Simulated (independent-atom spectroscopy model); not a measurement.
Ion backscattering of LaCeIn₆

Material: LaCeIn₆, density 7.538 g/cm³ (from a DFT-relaxed cell). Simulated ion backscattering from a thin film (Rutherford cross sections with L'Ecuyer screening, mean atomic weights, no energy loss or resonances); ideal resolution, and atoms about as light as the ion give no peak.

Conditions: 2.3 MeV ⁴He ions, scattering angle 150°.

| energy (keV) | assignment | relative intensity | kinematic factor | cross section (b/sr) |
| --- | --- | --- | --- | --- |
| 2019 | In | 100.0 | 0.8780 | 2.68 |
| 2065 | La | 22.5 | 0.8980 | 3.62 |
| 2067 | Ce | 23.3 | 0.8988 | 3.74 |

Question: How do the shares of the listed intensity compare with the atomic fractions?

Answer: In: 68.6 % of the intensity, 75.0 % of the atoms; Ce: 16.0 % of the intensity, 12.5 % of the atoms; La: 15.4 % of the intensity, 12.5 % of the atoms. The Rutherford cross section grows roughly as Z².
